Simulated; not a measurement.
Input:

Input:
```yaml
crystal:
  lattice:
    - [0.0, 2.1638305602, 2.1638305602]
    - [2.1638305602, 0.0, 2.1638305602]
    - [2.1638305602, 2.1638305602, 0.0]
  atoms:
    - { symbol: Be, position: [0.75, 0.75, 0.75] }
    - { symbol: Be, position: [0.25, 0.25, 0.25] }
    - { symbol: C, position: [0.0, 0.0, 0.0] }
kpoints:
  mp_grid: { grid: [11, 11, 11] }
basis: { xc_grid: 2 }
hamiltonian:
  xc: pbe
  pseudopotentials: { paw: { folder: ./paw }, kind: paw }
scf:
  occupations: { method: gaussian, width: 0.01 }
relax:
  f_tol: 0.01
  max_steps: 60
  cell: { stress_tol: 0.03 }
output: { eigenvalues: true }
```

Output (shortened):

```
Pseudopotential: Be, paw, valence charge 2
Pseudopotential: C, paw, valence charge 4
Functional definition: PBE
Crystal: 3 atoms, lattice volume = 20.263 Å³
Basis set: ecut = 420 eV, 411 PW (Γ), exchange–correlation on 48×48×48 points (8 copies of the dense FFT grid, shifted against one another)
Bands: 8, of which v1, the nominal top of the filled ones, is band 4 counted from 1 (3 counted from 0)
Symmetry: 48 space group operations
Space group: Fm-3m (ITA 225), of the structure as read, at distance tolerance 2.7e-5 Å
k-points: 56 of 1331
SCF iter   1: F=—  HF=-437.897163 eV  |F-HF|=—  |Δ(HF+E_count)|=         —  Δρ=9.14e-2  dr2=2.27e0  ethr=3.10e-3  ⟨swp⟩=5.7  Hψ=3271  notcnv=0
preconditioner: auto → none
SCF iter   2: F=—  HF=-437.221361 eV  |F-HF|=—  |Δ(HF+E_count)|=   6.76e-1  Δρ=3.47e-2  dr2=1.68e-1  ethr=3.10e-3  ⟨swp⟩=2.1  Hψ=1334  notcnv=0
SCF iter   3: F=—  HF=-437.178586 eV  |F-HF|=—  |Δ(HF+E_count)|=   4.28e-2  Δρ=1.30e-2  dr2=2.56e-2  ethr=2.10e-3  ⟨swp⟩=2.8  Hψ=847  notcnv=0
SCF iter   4: F=—  HF=-437.176706 eV  |F-HF|=—  |Δ(HF+E_count)|=   1.88e-3  Δρ=2.01e-3  dr2=7.15e-4  ethr=3.20e-4  ⟨swp⟩=2.0  Hψ=666  notcnv=0
SCF iter   5: F=—  HF=-437.176778 eV  |F-HF|=—  |Δ(HF+E_count)|=   7.19e-5  Δρ=2.04e-4  dr2=6.58e-6  ethr=8.93e-6  ⟨swp⟩=2.6  Hψ=788  notcnv=0
SCF iter   6: F=—  HF=-437.176753 eV  |F-HF|=—  |Δ(HF+E_count)|=   2.42e-5  Δρ=1.08e-5  dr2=1.83e-8  ethr=1.25e-9  ⟨swp⟩=3.4  Hψ=1943  notcnv=0
SCF iter   7: F=-437.176753 eV  HF=-437.176753 eV  |F-HF|=6.46e-11  |Δ(HF+E_count)|=   4.39e-9  Δρ=1.31e-6  dr2=2.05e-10  ethr=2.28e-10  ⟨swp⟩=1.5  Hψ=1362  notcnv=0
SCF 1 converged in 7 iterations: F = -437.176753 eV  dr2 = 2.05e-10
relax step   1: F+E_penalty+E_count = -437.17675343 eV  Δ(F+E_penalty+E_count) = +0.000e0 eV  max|allowed force component| = 3.084e-17 eV/Å  Δτ_max = 0.0000 Å  P = +0.009 GPa  Ω = 20.263 Å³  (7 SCF iters, dr2 threshold 1.00e-7 eV, accepted)
Crystal: 3 atoms, lattice volume = 20.263 Å³
iter 1 solved again at ethr=1.26e-8 eV; its pass at ethr=3.10e-3 eV (dr2=1.00e-6 eV) is discarded
SCF iter   1: F=—  HF=-437.176780 eV  |F-HF|=—  |Δ(HF+E_count)|=         —  Δρ=1.38e-6  dr2=1.84e-10  ethr=1.26e-8  ⟨swp⟩=3.2  Hψ=4793  notcnv=0
preconditioner: auto → none
SCF iter   2: F=—  HF=-437.176753 eV  |F-HF|=—  |Δ(HF+E_count)|=   2.70e-5  Δρ=7.67e-7  dr2=3.09e-11  ethr=2.30e-12  ⟨swp⟩=2.6  Hψ=757  notcnv=0
SCF iter   3: F=-437.176753 eV  HF=-437.176753 eV  |F-HF|=1.25e-11  |Δ(HF+E_count)|=  3.37e-11  Δρ=4.01e-7  dr2=8.49e-12  ethr=1.00e-12  ⟨swp⟩=4.5  Hψ=1394  notcnv=0
SCF 2 converged in 3 iterations: F = -437.176753 eV  dr2 = 8.49e-12
relax step   2: F+E_penalty+E_count = -437.17675343 eV  Δ(F+E_penalty+E_count) = -7.611e-11 eV  max|allowed force component| = 2.930e-17 eV/Å  Δτ_max = 0.0000 Å  P = +0.009 GPa  Ω = 20.263 Å³  stress off target by 8.83e-3 GPa  SCF on the basis re-selected at …
basis re-selected at this cell: Δ(F+E_penalty+E_count) = -7.611e-11 eV, ΔP =  0.000 GPa vs the last step
the relaxation is at rest under the 48 symmetry operations that the run kept from its start: a minimum is not shown …
SCF converged after 3 iterations
Stability not checked: this state was not tested for a lower state beside it, because too few of the mixer's solves of this state at the end of the SCF gave a …
Free energy (F): -437.176753 eV
Harris-Foulkes:  -437.176753 eV  (|F-HF|=1.25e-11)
Internal energy: -437.176753 eV  (E = F + TS)
E sigma→0 (E₀):  -437.176753 eV
Fermi energy:    10.231966 eV
--- Per-component energies (eV) ---
  E_band       = 25.296065
  E_kinetic    = 133.498904
  E_local      = -80.526334  (includes V_loc(G=0)·N_el)
  E_nonlocal   = 30.330665
  E_hartree    = 27.231059
  E_xc         = -89.552319
  E_vxc        = -101.658830  (∫ρ·V_xc dr)
  E_paw        = -217.896579  (= ΣΔE_a)
  E_vpaw       = -10.810473  (= ΣTr[D̂ρ^β])
  E_aug_tail   = 0.000015  (compensation charges beyond the density's cutoff)
  E_ewald      = -240.262165
  E_smearing   =  0.000000  (= −TS)
  E_closure    =  0.000000  (closes the sum)
  Σ components = -437.176753   (vs F -437.176753, Δ=0.00e0)
  [band-id]    e_kinetic+e_local+e_nonlocal+2·e_hartree+e_vxc+e_vpaw+e_augmentation_tail = 25.296066   (vs E_band 25.296065, Δ=1.06e-6)
--- Forces (eV/Å), atoms counted from 1 ---
  atom   1  Be     0.00000000     0.00000000     0.00000000
  atom   2  Be     0.00000000     0.00000000     0.00000000
  atom   3  C      0.00000000     0.00000000     0.00000000
  max |Σ_I F_I| component: 3.70e-17 eV/Å
--- Stress (GPa, compression-positive) ---
        0.008830       0.000000       0.000000
        0.000000       0.008830       0.000000
        0.000000       0.000000       0.008830
  P = ⅓ Tr σ = 0.0088 GPa (0.088 kbar)
--- Band table (eV; the first three rows and the last of 56) ---
  k-point 0: bands = ["-5.4398", "9.5979", "9.5979", "9.5979", "13.7414", "13.7414", "13.7414", "16.3535"]
  k-point 1: bands = ["-5.3079", "8.4676", "9.3413", "9.3413", "14.1166", "14.1166", "14.4642", "16.6692"]
  k-point 2: bands = ["-4.9163", "6.3801", "8.8165", "8.8165", "14.8169", "14.8169", "15.3337", "17.5337"]
  k-point 55: bands = ["-1.5561", "2.9628", "3.5962", "4.3754", "14.9764", "17.8386", "19.0010", "19.7089"]
--- Relaxed structure (1 steps of the walk, 1 accepted, 1 SCFs on fresh bases) ---
  F+E_penalty+E_count = -437.17675343 eV   max|allowed force component| = 2.930e-17 eV/Å   (the final SCF, on the basis selected at the relaxed cell)
  cell:  # Å, volume = 20.2628 Å³
    - [0.0, 2.1638305602, 2.1638305602]
    - [2.1638305602, 0.0, 2.1638305602]
    - [2.1638305602, 2.1638305602, 0.0]
  atoms:
    - { symbol: Be, position: [0.75, 0.75, 0.75] }
    - { symbol: Be, position: [0.25, 0.25, 0.25] }
    - { symbol: C, position: [0.0, 0.0, 0.0] }
```

Cost: very roughly 4 core-seconds on shared cores.

Symmetry was held in the PBE relaxation.

Potentials: the earlier of the program's two PAW sets.

The program is a plane-wave DFT code.
